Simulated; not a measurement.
Input and command of a plane-wave DFT calculation:

```yaml
crystal:
  lattice:
    - [5.3900829939, -0.048986509, 0.0641190316]
    - [-0.048986509, 5.3467935516, 0.0084049524]
    - [0.1282380632, 0.0168099048, 10.7364414025]
  atoms:
    - { symbol: Al, position: [-0.0057896107, -0.0094173968, -0.0014761048] }
    - { symbol: Al, position: [0.0038069372, -0.0038231533, 0.5100729098] }
    - { symbol: Te, position: [0.5048915425, -0.0062512431, 0.0035076208] }
    - { symbol: Te, position: [0.4862676926, 0.0005223836, 0.4913191995] }
    - { symbol: Te, position: [0.0003244025, 0.5128254185, -0.0041183222] }
    - { symbol: Te, position: [0.0107530627, 0.5099466794, 0.5019151495] }
    - { symbol: Te, position: [-0.0022643702, -4.07566e-05, 0.2487167673] }
    - { symbol: Te, position: [0.0020103435, -0.0037619317, 0.7500627802] }
basis:
  ecutwfc: 420
kpoints:
  mp_grid: { grid: [4, 4, 2] }
hamiltonian:
  xc: pbe
scf:
  occupations: { method: gaussian, width: 0.1 }
output:
  forces: true
  stress: true
  eigenvalues: true
relax:
  adjacent_minimum: "off"
  f_tol: 0.015
  max_steps: 120
  cell: { stress_tol: 0.15 }
```

```bash
dft run input.yaml --threads 1 --pin off --max-ram 2560MiB --backend cpu --events-out ev --progress --plain --runs-dir out
```

Processor: Intel(R) Xeon(R) 6975P-C (Granite Rapids), 1 thread, on a host shared with other jobs.

Question: How long does it run, and how much memory does it take?

Answer: About 18 min on 1 thread of Intel(R) Xeon(R) 6975P-C (Granite Rapids) (shared host), peak memory 0.69 GiB. It solves 62 bands at 20 k points (the mesh reduced by the symmetry that the task leaves, which can be less than the crystal's) with about 6317 plane waves (on the last cell), in 488 SCF iterations over 66 ionic steps.
